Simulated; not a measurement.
## Two-dimensional BP₂, first-principles data

BP₂:
```xyz
6
Lattice="4.5408 0.0000 0.0000 0.0000 4.5408 0.0000 0.0000 0.0000 30.0000" Properties=species:S:1:pos:R:3 pbc="T T F"
B      0.0000     0.0000    15.0000
B      2.2704     2.2704    15.0000
P      0.7567     3.0271    15.9916
P      3.7842     1.5138    15.9916
P      3.0271     3.7842    14.0084
P      1.5138     0.7567    14.0084
```
Free-standing layer in the xy plane with vacuum along z and no interaction between images.

Method: plane-wave PAW r²SCAN+D4. Lattice and atoms are relaxed at this level; other levels are named.

### Structure

- In-plane lattice = a = 4.541 Å
- Distance between the outermost nuclei = 1.98 Å

### Electronic structure

* **Electronic character**: metallic
* **Work function**: 5.26 eV

### Charges

* **Bader charges**: B +0.53, P -0.27 e

Space group P-42_1m (buckled pentagonal (penta-graphene)-type). The layer was typed in or built on a layer type; whether it exists free-standing was not checked. The r²SCAN+D4 relaxation kept the symmetry of its start; its stability against distortions is not shown here.

Potentials: the later of the program's two PAW sets.
